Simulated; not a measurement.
Fe (hcp (Mg type), P6_3/mmc) at seven volumes, the unnamed program at the LDA level (PAW), shape and atoms relaxed at each. One row is withheld.

| V (Å³/atom) | P (GPa) |
|---|---|
| 8.685 | 40.84 |
| 8.971 | ? |
| 9.257 | 11.42 |
| 9.543 | 0.00 |
| 9.830 | -9.65 |
| 10.116 | -17.82 |
| 10.402 | -24.71 |

**Question.** Fit the shown pressures and predict the withheld one.

**Answer.** P = (3/2)B₀(x^(7/2) − x^(5/2))[1 + (3/4)(B′ − 4)(x − 1)] with x = (V₀/V)^(2/3). Least squares on the six rows gives V₀ = 9.543 Å³/atom, B₀ = 349 GPa, B′ = 4.57. At V = 8.971, x = 1.0421 and P = 24.85 GPa. The run itself gave 24.91 GPa.

This is a known high-pressure phase of the composition, computed here at zero temperature, at pressures on both sides of zero. Symmetry was held in the LDA relaxation; of distortions, only those at the zone centre were tested. No spin polarisation was allowed.

Potentials: the later of the program's two PAW sets.
